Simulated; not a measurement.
Cd2SnO4 in space group Pbam (No. 55; Cd on 4h, Sn on 2a, O on 4g, O on 4h) under volume change, plane-wave PAW PBEsol, shape and atoms relaxed at each volume.

| V (Å³/atom) | E − E(relaxed) (meV/atom) | P (GPa) | gap on the k-mesh (eV) |
|---|---|---|---|
| 11.503 | 55.8 | 17.10 | 0.79 |
| 11.882 | 23.4 | 10.45 | 0.69 |
| 12.262 | [?] | [?] | [?] |
| 12.641 | 0.0 | 0.00 | 0.50 |
| 13.020 | [?] | [?] | [?] |
| 13.399 | 18.7 | -7.49 | 0.29 |
| 13.778 | 39.8 | -10.14 | 0.18 |

Question: Some entries are withheld; supply them.

Answer: 
- 12.262, E − E(relaxed) (meV/atom): 5.5
- 12.262, P (GPa): 4.80
- 12.262, gap on the k-mesh (eV): 0.59
- 13.020, E − E(relaxed) (meV/atom): 5.0
- 13.020, P (GPa): -4.07
- 13.020, gap on the k-mesh (eV): 0.39

Question: What does a third-order Birch–Murnaghan fit give for V₀, B₀ and B′?

Answer: V₀ = 12.64 Å³/atom, B₀ = 145 GPa, B′ = 4.7.

Question: How does the gap respond to pressure near equilibrium?

Answer: dE_g/d ln V ≈ -3.4 eV, so dE_g/dP = −(dE_g/d ln V)/B₀ ≈ 23 meV/GPa (for the gap sampled on this mesh).

The first step of the workflow began from a Materials Project structure, measured or hypothetical; the Crystallography Open Database files this formula in space group No. 55, but the cells were not matched. Whether it is the stable phase at ambient conditions was not checked. The cell was relaxed with PBEsol under the symmetry of its start; its stability against distortions is not shown here. Scalar-relativistic: spin–orbit coupling is off unless named, which matters more the heavier the elements.

Potentials: the later of the program's two PAW sets.
